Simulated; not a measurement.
BaNbHO2:
```
BaNbHO2
1.0
    4.10610     0.00000     0.00000
    0.00000     4.10610     0.00000
    0.00000     0.00000     3.91528
Ba Nb O H
1 1 2 1
Cartesian
  2.05305   2.05305   1.95764
  0.00000   0.00000   0.00000
  2.05305   0.00000   0.00000
  0.00000   2.05305   0.00000
  0.00000   0.00000   1.95764
```

Relaxed with PBEsol. Special points in fractions of this cell's reciprocal vectors: Γ (0.000, 0.000, 0.000); X (0.000, 0.500, 0.000); M (0.500, 0.500, 0.000); Z (0.000, 0.000, 0.500); R (0.000, 0.500, 0.500); A (0.500, 0.500, 0.500).

Question: List the band energies nearest the Fermi level at these points for PBEsol (plane waves, PAW).

Answer: In eV from the Fermi level; about four levels below and three above (degenerate sets whole), none deeper than 8.9 eV; points with the same levels are listed once.

```csv
k,below,above
Γ,-4.12 -4.12 -0.98 -0.58 -0.58,1.59 1.77 3.14
X,-5.37 -5.37 -4.81 -0.31,0.74 1.57 1.81
M,-6.86 -6.15 -6.15 -3.79,1.85 1.85 2.39
Z,-3.22 -0.93 -0.93 -0.64,0.37 3.14 3.95
R,-4.67 -4.37 -3.59 -1.90,0.21 1.07 1.62
A,-5.19 -5.19 -5.08 -3.72,0.62 1.30 1.30
```

Space group P4/mmm. The start of the workflow was typed in or built on a structure type; neither database checked (COD, Materials Project) lists it. Whether it is the stable phase at ambient conditions was not checked. The cell was relaxed with PBEsol under the symmetry of its start; whether a distortion lowers the energy is not shown. The workflow began spin-polarised and lost its moments. Scalar-relativistic: spin–orbit coupling is off unless named, which matters more the heavier the elements.

Potentials: the earlier of the program's two PAW sets. The files were generated under PBE; for other functionals the program regenerates the frozen cores, and for LDA and PBEsol the local potential too.
